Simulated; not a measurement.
Input file of a DFT run on CmSe with the program:

```yaml
crystal:
  lattice:
    - [4.2909845661, 0.0, 0.0]
    - [-2.1454922831, 3.7161016415, 0.0]
    - [0.0, 0.0, 6.9546427969]
  atoms:
    - { symbol: Cm, position: [0.0, 0.0, 0.0], spin: 7.23 }
    - { symbol: Cm, position: [0.0, 0.0, 0.5], spin: 7.23 }
    - { symbol: Se, position: [0.3333333333, 0.6666666667, 0.25] }
    - { symbol: Se, position: [0.6666666667, 0.3333333333, 0.75] }
basis:
  ecutwfc: 420
  ecutrho_ratio: 4
kpoints:
  mp_grid: { grid: [6, 6, 4] }
hamiltonian:
  xc: pbesol
scf:
  occupations: { method: gaussian, width: 0.05 }
output:
  forces: true
  stress: true
  eigenvalues: true
  populations: true
magnetization:
  spin_polarized: true
relax:
  f_tol: 0.04
  max_steps: 40
  cell: { stress_tol: 0.4, fix: [volume] }
```

Launched as:
```sh
dft run input.yaml --threads 4 --pin off --max-ram 4096MiB --backend cpu --events-out ev --progress --plain --runs-dir out
```

This is a trial structure: such lanthanide and actinide compounds mostly take the rock-salt structure.

What the program printed, in part:

```
Pseudopotentials: kind: paw
Pseudopotential: Cm, paw, valence charge 18, recommended cutoff 420 eV (normal), Cm.paw
Pseudopotential: Se, paw, valence charge 16, recommended cutoff 420 eV (normal), Se.paw
Crystal: 4 atoms, lattice volume = 110.897 Å³
Basis set: ecut = 420 eV, 2177 PW (Γ), exchange–correlation on 60×60×96 points (8 copies of the dense FFT grid, shifted against one another)
Bands: 50, of which v1, the nominal top of the filled ones, is band 34 counted from 1 (33 counted from 0)
Symmetry: 24 space group operations
Space group: P63/mmc (ITA 194), of the structure as read, at distance tolerance 4.8e-5 Å
Magnetic group: BNS 194.263 (UNI 1493), of the structure as read, at distance tolerance 4.8e-5 Å
k-points: 21 of 144
Initial density: superposition of atomic densities (chi_scale 0.1, normalization cell, long waves kept (reshape's long-wave potential 0.00 eV rms))
Starting moments: Σ|m| = 14.46 μB on 2 of 4 sites
Initial wavefunctions: pseudopotential atomic-orbital guess
Functional: x = pbesol(κ = 0.804, μ = 0.12346), c = pbesol(β = 0.046)
```

SCF trace (energy estimate counted from the last row; the run made several SCF loops, for ionic steps, more bands or searches for a lower state, numbered loop.iteration):
```
iteration  ΔE (eV)  density residual (eV)  M (μB)
      1.1   -4.084                 1.62e1  13.696
      1.2   -2.058                 7.50e0  13.595
      1.3   -0.172                5.60e-1  13.431
      1.4    0.055                4.27e-2  13.431
      1.5    0.029                1.03e-2  13.446
      1.6    0.018                8.75e-4  13.485
      1.7    0.017                1.81e-4  13.503
      1.8    0.017                3.75e-5  13.526
      1.9    0.017                1.27e-5  13.538
     1.10    0.017                1.06e-6  13.548
     1.11    0.017                2.92e-7  13.547
     1.12    0.017                1.53e-8  13.548
     1.13    0.017                1.74e-8  13.549
        …        …                      …       …
      5.4  1.0e-06                9.21e-9  13.683
      5.5    0.000                3.63e-9  13.683
      5.6    0.000                1.99e-9  13.683
      5.7    0.000               3.62e-10  13.683
```

```
SCF converged after 7 iterations
Magnetization: 13.6830 μB (40.8415 up, 27.1585 down)
Absolute magnetization: 13.8463 μB (∫|ρ↑−ρ↓|, with the PAW one-centre terms)
Per-site moments (μB) at R_I (Å): [(6.57791, 1.24918), (6.57791, 1.24918), (-0.03243, 1.24918), (-0.03243, 1.24918)]
Free energy (F): -42841.916309 eV
E sigma→0 (E₀):  -42841.912606 eV
Entropy (-TS):   -0.007405 eV (-1.851 meV/atom)
Fermi energy:    12.957417 eV
--- Per-component energies (eV) ---
  E_band       = -697.567855
  E_kinetic    = 949.977835
  E_local      = -8459.820124  (includes V_loc(G=0)·N_el)
  E_nonlocal   = 396.157993
  E_hartree    = 3764.993218
  E_xc         = -554.264387
  E_vxc        = -577.323083  (∫ρ·V_xc dr)
  E_paw        = -31157.230879  (= ΣΔE_a)
  E_vpaw       = -536.546103  (= ΣTr[D̂ρ^β])
  E_aug_tail   = -0.001252  (compensation charges beyond the density's cutoff)
  E_ewald      = -7784.241486
  E_core_change = 2.520178  (= ΣΔE_core)
  E_smearing   = -0.007405  (= −TS)
--- Forces (eV/Å), atoms counted from 1 ---
  atom   1  Cm     0.00000000     0.00000000     0.00000000
  atom   2  Cm     0.00000000     0.00000000     0.00000000
  atom   3  Se     0.00000000     0.00000000     0.00000000
  atom   4  Se     0.00000000     0.00000000     0.00000000
--- Stress (GPa, compression-positive) ---
       -6.466598       0.000000       0.000000
        0.000000      -6.466598       0.000000
        0.000000       0.000000      -6.646534
  P = ⅓ Tr σ = -6.5266 GPa (-65.266 kbar)
--- Band table (eV; the first three rows and the last of 42) ---
  k-point 0 ↑: bands = ["-39.2522", "-39.2368", "-35.6894", "-35.6894", "-35.6893", "-35.6893", "-35.6856", "-35.6855", "-35.6753", "-35.6753", "-35.6753", "-35.6753", "-9.6665", "-9.2805", "-9.2805", "-9.2139", "-9.2139", "-9.0236", "-1.4851", "-0.5427", "6.5438", "8.7433", "8.7433", "8.8277", "8.8804", "8.8804", "9.6137", "9.6521", "9.6521", "9.6588", "9.7072", "9.7072", "9.7828", "9.8003", "9.8055", "9.8958", "9.8958", "11.3155", "11.4627", "11.4627", "11.5586", "12.4406", "13.3747", "13.3747", "13.5224", "13.5224", "15.6203", "16.5595", "16.5595", "17.4128"]
  k-point 1 ↑: bands = ["-39.2500", "-39.2391", "-35.6894", "-35.6894", "-35.6893", "-35.6893", "-35.6856", "-35.6855", "-35.6753", "-35.6753", "-35.6753", "-35.6753", "-9.5795", "-9.2708", "-9.2708", "-9.2237", "-9.2237", "-9.1257", "-1.3506", "-0.6875", "6.8506", "8.4864", "8.7778", "8.7778", "8.8705", "8.8705", "9.6329", "9.6753", "9.6753", "9.7047", "9.7426", "9.7697", "9.7697", "9.8010", "9.8048", "9.9336", "9.9336", "10.3999", "10.9934", "10.9934", "12.3533", "13.5440", "13.6205", "13.6205", "14.0971", "14.0971", "15.1020", "15.9892", "15.9892", "16.7284"]
  k-point 2 ↑: bands = ["-39.2446", "-39.2446", "-35.6893", "-35.6893", "-35.6893", "-35.6893", "-35.6855", "-35.6855", "-35.6753", "-35.6753", "-35.6753", "-35.6753", "-9.3601", "-9.3601", "-9.2474", "-9.2474", "-9.2474", "-9.2474", "-1.0239", "-1.0239", "7.6346", "7.6346", "8.8361", "8.8361", "8.8361", "8.8361", "9.6803", "9.6803", "9.7347", "9.7347", "9.7347", "9.7347", "9.8029", "9.8029", "9.8873", "9.8873", "10.3241", "10.3241", "10.3241", "10.3241", "13.6684", "13.6684", "14.2107", "14.2107", "14.2107", "14.2107", "15.2906", "15.2906", "16.2152", "16.2152"]
  k-point 20 ↓: bands = ["-35.7120", "-35.7120", "-35.6966", "-35.6966", "-35.6939", "-35.6939", "-35.6854", "-35.6854", "-35.6817", "-35.6817", "-35.6402", "-35.6402", "-6.9136", "-6.9136", "-6.8486", "-6.8486", "-6.6889", "-6.6889", "-0.6458", "-0.6458", "8.3044", "8.3044", "8.6012", "8.6012", "8.8968", "8.8968", "13.1233", "13.1233", "13.1870", "13.1870", "13.2463", "13.2463", "13.3094", "13.3094", "13.4644", "13.4644", "13.4696", "13.4696", "13.5549", "13.5549", "14.8141", "14.8141", "16.2866", "16.2866", "16.4734", "16.4734", "17.2244", "17.2244", "17.7674", "17.7674"]
--- Relaxed structure (4 steps of the walk, 4 accepted, 1 SCFs on fresh bases) ---
  F+E_penalty+E_count = -42841.91630852 eV   max|allowed force component| = 1.156e-17 eV/Å   (the final SCF, on the basis selected at the relaxed cell)
  cell:  # Å, volume = 110.8969 Å³
    - [4.20884, 0.00000, 0.0]
    - [-2.10442, 3.64496, 0.0]
    - [0.0, 0.0, 7.22878]
  atoms:
    - { symbol: Cm, position: [0.00000, 0.00000, 0.00000] }
    - { symbol: Cm, position: [0.00000, 0.00000, 0.50000] }
    - { symbol: Se, position: [0.33333, 0.66667, 0.25000] }
    - { symbol: Se, position: [0.66667, 0.33333, 0.75000] }
--- Löwdin populations: 4 sites ---
  site symbol       q [e]    m [muB]
     0     Cm     17.8358     6.8903
     1     Cm     17.8358     6.8903
     2     Se     16.1052    -0.0498
     3     Se     16.1052    -0.0498
```

In short (PBEsol): energy lowered by 4.2 meV/atom, pressure -6.5 GPa, gap on the mesh zero (metallic), site spin moments Cm 6.58 μB.

It took of the order of 70 core-seconds on a shared host.

Without a U the 5f levels of Cm lie too near the Fermi level, so their share of the states there, and what hangs on it, is overstated. Scalar-relativistic only: spin–orbit splittings of the heavy atoms' levels are missing. The program warned that another magnetic order may lie lower. Site moments are of spin, integrated over atomic spheres. Only parallel moments were tried, so the real magnetic order may be another. The k-mesh is coarse, so small energy differences aren't converged.
